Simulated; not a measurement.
A run. Input:

Input:
```yaml
crystal:
  lattice:
    - [1.4076361934, 0.8126991352, 7.0007126465]
    - [-1.4076361934, 0.8126991352, 7.0007126465]
    - [0.0, -1.6253982704, 7.0007126465]
  atoms:
    - { symbol: Ag, position: [0.0, 0.0, 0.0] }
    - { symbol: Ag, position: [0.7776902041, 0.7776902041, 0.7776902041] }
    - { symbol: Ag, position: [0.2223097959, 0.2223097959, 0.2223097959] }
kpoints:
  mp_grid: { grid: [17, 17, 17] }
  band_path:
    path:
      - [[0.0, 0.0, 0.0], [0.5, 0.5, 0.5], [0.8243490419, 0.1756509581, 0.5]]  # Γ-T-H_2
      - [[0.5, -0.1756509581, 0.1756509581], [0.5, 0.0, 0.0], [0.0, 0.0, 0.0], [0.3378254791, -0.3378254791, 0.0]]  # H_0-L-Γ-S_0
      - [[0.6621745209, 0.0, 0.3378254791], [0.5, 0.0, 0.5], [0.0, 0.0, 0.0]]  # S_2-F-Γ
    npoints: 16
basis: { xc_grid: 2 }
hamiltonian:
  xc: lda
  pseudopotentials: { kind: paw }
scf:
  n_extra_bands: 8
  convergence: { dr2_threshold: 0.0000000001 }
  occupations: { method: gaussian, width: 0.1 }
checkpoint: { write: metal.run }
output:
  forces: true
  stress: true
  eigenvalues: true
  cutoff_correction: 700 eV
  dos:
    e_range: [-15.0, 12.0]
    de: 0.05
    nscf_kmesh: { grid: [25, 25, 25] }
    projected: { site_lists: { cell: [Ag] } }
```

Output (shortened):

```
basis.fft_grid_basis auto: the FFT boxes are laid along the combinations [[1, 0, -1], [0, 1, -1], [0, 0, 1]] of the cell's own vectors, 2.815, 2.815 and 7.187 …
Pseudopotential: Ag, paw, valence charge 19
Functional definition: SPW92
Crystal: 3 atoms, lattice volume = 48.052 Å³
Basis set: ecut = 420 eV, 947 PW (Γ), FFT grids on a1−a3, a2−a3, a3, exchange–correlation on 40×40×100 points (8 copies of the dense FFT grid, shifted against one another)
Bands: 37, of which v1, the nominal top of the filled ones, is band 29 counted from 1 (28 counted from 0)
Symmetry: 12 space group operations
Space group: R-3m (ITA 166), of the structure as read, at distance tolerance 3.6e-5 Å
k-points: 489 of 4913
SCF iter   1: F=—  HF=-22374.473438 eV  |F-HF|=—  |Δ(HF+E_count)|=         —  Δρ=1.44e-2  dr2=8.27e-2  ethr=1.77e-3  ⟨swp⟩=5.5  Hψ=63625  notcnv=0  defer=582
preconditioner: auto → Kerker (q_TF=auto, 2.807 Å⁻¹)
SCF iter   2: F=—  HF=-22374.450614 eV  |F-HF|=—  |Δ(HF+E_count)|=   2.28e-2  Δρ=4.55e-3  dr2=6.08e-3  ethr=1.45e-4  ⟨swp⟩=2.6  Hψ=30537  notcnv=0  defer=770
SCF iter   3: F=—  HF=-22374.448736 eV  |F-HF|=—  |Δ(HF+E_count)|=   1.88e-3  Δρ=1.73e-3  dr2=5.00e-4  ethr=1.07e-5  ⟨swp⟩=2.1  Hψ=21781  notcnv=0  defer=770
SCF iter   4: F=—  HF=-22374.448630 eV  |F-HF|=—  |Δ(HF+E_count)|=   1.05e-4  Δρ=1.57e-4  dr2=1.09e-5  ethr=8.77e-7  ⟨swp⟩=2.7  Hψ=32090  notcnv=0  defer=770
SCF iter   5: F=—  HF=-22374.448650 eV  |F-HF|=—  |Δ(HF+E_count)|=   1.92e-5  Δρ=3.59e-5  dr2=2.49e-6  ethr=1.91e-8  ⟨swp⟩=2.6  Hψ=29437  notcnv=0  defer=770
SCF iter   6: F=—  HF=-22374.448636 eV  |F-HF|=—  |Δ(HF+E_count)|=   1.33e-5  Δρ=2.40e-5  dr2=4.78e-7  ethr=4.37e-9  ⟨swp⟩=1.8  Hψ=22802  notcnv=0  defer=770
SCF iter   7: F=—  HF=-22374.448636 eV  |F-HF|=—  |Δ(HF+E_count)|=   1.22e-7  Δρ=6.88e-6  dr2=5.81e-8  ethr=8.38e-10  ⟨swp⟩=2.0  Hψ=24235  notcnv=0  defer=770
SCF iter   8: F=—  HF=-22374.448636 eV  |F-HF|=—  |Δ(HF+E_count)|=   1.08e-8  Δρ=1.96e-6  dr2=1.91e-9  ethr=1.02e-10  ⟨swp⟩=1.3  Hψ=18763  notcnv=0  defer=770
SCF iter  10: F=-22374.448636 eV  HF=-22374.448636 eV  |F-HF|=0.00e0  |Δ(HF+E_count)|=  3.64e-11  Δρ=9.01e-8  dr2=4.23e-12  ethr=1.00e-12  ⟨swp⟩=8.3  Hψ=75607  notcnv=0
SCF 1 converged in 10 iterations: F = -22374.448636 eV  dr2 = 4.23e-12
NSCF: frozen V_eff on 115 k-points
NSCF: frozen V_eff on 1469 k-points
SCF converged after 10 iterations
Free energy (F): -22374.448636 eV
Harris-Foulkes:  -22374.448636 eV  (|F-HF|=0.00e0)
Internal energy: -22374.445340 eV  (E = F + TS)
E sigma→0 (E₀):  -22374.446988 eV
Entropy (-TS):   -0.003296 eV (-1.099 meV/atom)
Estimated correction to a cutoff of 700 eV: -0.003268 eV
Fermi energy:    18.510898 eV
--- Per-component energies (eV) ---
  E_band       = -647.664972
  E_kinetic    = 1585.050469
  E_local      = -6300.052216  (includes V_loc(G=0)·N_el)
  E_nonlocal   = 258.543903
  E_hartree    = 2876.729663
  E_xc         = -552.992816
  E_vxc        = -706.367270  (∫ρ·V_xc dr)
  E_paw        = -11310.125145  (= ΣΔE_a)
  E_vpaw       = -1238.299916  (= ΣTr[D̂ρ^β])
  E_aug_tail   = 0.000731  (compensation charges beyond the density's cutoff)
  E_ewald      = -8933.774352
  E_core_change = 2.174422  (= ΣΔE_core)
  E_smearing   = -0.003296  (= −TS)
  E_closure    =  0.000000  (closes the sum)
  Σ components = -22374.448636   (vs F -22374.448636, Δ=0.00e0)
  [band-id]    e_kinetic+e_local+e_nonlocal+2·e_hartree+e_vxc+e_vpaw+e_augmentation_tail = -647.664972   (vs E_band -647.664972, Δ=3.23e-8)
--- Forces (eV/Å), atoms counted from 1 ---
  atom   1  Ag     0.00000000     0.00000000     0.00000000
  atom   2  Ag     0.00000000     0.00000000    -0.00061000
  atom   3  Ag     0.00000000     0.00000000     0.00061000
  max |Σ_I F_I| component: 4.63e-18 eV/Å
--- Stress (GPa, compression-positive) ---
        0.010412       0.000000       0.000000
        0.000000       0.010412       0.000000
        0.000000       0.000000       0.014509
  P = ⅓ Tr σ = 0.0118 GPa (0.118 kbar)
--- Band table (eV; the first three rows and the last of 489) ---
  k-point 0: bands = ["-73.4976", "-73.4820", "-73.4784", "-37.0814", "-37.0755", "-36.9550", "-36.9550", "-36.9503", "-36.9503", "-36.9304", "-36.9304", "-36.9263", "10.0812", "11.6945", "11.6976", "13.3508", "13.4248", "13.4248", "13.5435", "13.5435", …
  k-point 1: bands = ["-73.4968", "-73.4815", "-73.4779", "-37.0821", "-37.0730", "-36.9605", "-36.9567", "-36.9549", "-36.9518", "-36.9364", "-36.9315", "-36.9272", "10.1859", "11.7741", "11.7764", "13.3271", "13.3805", "13.4764", "13.5506", "13.5999", …
  k-point 2: bands = ["-73.4947", "-73.4802", "-73.4765", "-37.0821", "-37.0686", "-36.9761", "-36.9678", "-36.9614", "-36.9564", "-36.9536", "-36.9347", "-36.9297", "10.4893", "11.9894", "11.9937", "13.2169", "13.2627", "13.4623", "13.5796", "13.6215", …
  k-point 488: bands = ["-73.4936", "-73.4885", "-73.4742", "-37.1264", "-36.9818", "-36.9773", "-36.9657", "-36.9619", "-36.9432", "-36.9412", "-36.9398", "-36.9369", "10.9665", "11.0224", "11.6622", "13.1965", "13.2479", "13.3930", "13.4795", "13.5659", …
```

Cost: roughly 2.1 core-minutes on shared cores.

The first step of the workflow began from a Materials Project structure, measured or hypothetical; the Crystallography Open Database copy checked does not list it. It is not the phase usual at ambient conditions (space group No. 225). The cell was relaxed with LDA under the symmetry of its start; its stability against distortions is not shown here. No spin polarisation was allowed. Scalar-relativistic: spin–orbit coupling is off unless named, which matters more the heavier the elements.

Potentials: the later of the program's two PAW sets.

The program is a plane-wave DFT code.
